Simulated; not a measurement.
YGa2:
```xyz
3
Lattice="4.2153 0.0000 0.0000 -2.1076 3.6505 0.0000 0.0000 0.0000 4.1209" Properties=species:S:1:pos:R:3 pbc="T T T"
Y      0.0000     0.0000     0.0000
Ga     0.0000     2.4337     2.0605
Ga     2.1076     1.2168     2.0605
```

Relaxed with PBE. Special points in fractions of this cell's reciprocal vectors: Γ (0.000, 0.000, 0.000); M (0.500, 0.000, 0.000); K (0.333, 0.333, 0.000); A (0.000, 0.000, 0.500); L (0.500, 0.000, 0.500); H (0.333, 0.333, 0.500).

Question: List the band energies nearest the Fermi level at these points for PBE in a plane-wave PAW code.

Answer: In eV from the Fermi level; about four levels below and three above (degenerate sets whole), none deeper than 8.9 eV; points with the same levels are listed once.

| k | below | above |
|---|---|---|
| Γ | -0.84 -0.84 -0.17 -0.07 | 1.12 2.96 2.96 |
| M | -6.46 -1.30 -0.83 -0.52 | 2.57 3.43 3.48 |
| K | -6.49 -6.49 -4.11 | 0.35 0.35 2.34 2.34 |
| A | -8.68 -4.35 | 0.76 0.76 0.79 0.79 |
| L | -5.30 -2.13 -1.67 -1.47 | 2.01 3.78 3.91 |
| H | -6.39 -6.39 -2.71 -1.30 -1.30 | 2.82 3.83 3.83 |

Space group P6/mmm. The workflow started from a Materials Project entry (that database holds measured and hypothetical structures alike); the Crystallography Open Database files this formula in space group No. 191, but the cells were not matched. Its standing as an ambient phase is unchecked. Symmetry was held in the PBE relaxation; its stability against distortions is not shown here. The run is not spin-polarised. Spin–orbit coupling is left out wherever it is not named.

Potentials: the later of the program's two PAW sets.
